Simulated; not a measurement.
A geometry of SnO2 away from equilibrium: step 2 of the relaxation of a generated cell, SnO2 placed in the polar-ZrO2 structure type. All values below come from PBE (plane waves to 420 eV, PAW, scalar-relativistic). Γ-centred k-mesh 4×4×4 on the run's cell (coarser than for final values), Fermi–Dirac smearing 0.05 eV.

```
CELL_PARAMETERS angstrom
      5.28923     0.00000     0.00000
      0.00000     5.06524     0.00000
      0.00000     0.00000     5.16325
ATOMIC_POSITIONS crystal
  Sn 0.03143 0.26162 0.25226
  Sn 0.96857 0.73838 0.75226
  Sn 0.53143 0.73838 0.25226
  Sn 0.46857 0.26162 0.75226
  O  0.36361 0.07192 0.10809
  O  0.63639 0.92808 0.60809
  O  0.86361 0.92808 0.10809
  O  0.13639 0.07192 0.60809
  O  0.22620 0.53495 0.99565
  O  0.77380 0.46505 0.49565
  O  0.72620 0.46505 0.99565
  O  0.27380 0.53495 0.49565
```

Predict the force on each atom, in eV/Å.


| atom | Fx | Fy | Fz |
|---|---|---|---|
| Sn1 | 0.17 | 0.18 | 0.33 |
| Sn2 | -0.17 | -0.18 | 0.33 |
| Sn3 | 0.17 | -0.18 | 0.33 |
| Sn4 | -0.17 | 0.18 | 0.33 |
| O5 | 0.00 | -0.19 | 0.07 |
| O6 | 0.00 | 0.19 | 0.07 |
| O7 | 0.00 | 0.19 | 0.07 |
| O8 | 0.00 | -0.19 | 0.07 |
| O9 | -0.20 | 0.00 | -0.40 |
| O10 | 0.20 | 0.00 | -0.40 |
| O11 | -0.20 | 0.00 | -0.40 |
| O12 | 0.20 | 0.00 | -0.40 |

What is the pressure?

-0.1 GPa, compression positive.

How far above the relaxed end point is this geometry?

0.12 eV/atom; the path ends in Pbcn (No. 60).

No spin polarisation in the result.

The run could not lose the symmetry of its start.

The first start was generated by placing the elements on the sites of a structure type. Materials Project lists a structure of SnO2 in the same space group, Pbcn (No. 60); the sites were not compared with it, nor with measured phases. Known forms of SnO2 include space group No. 136.
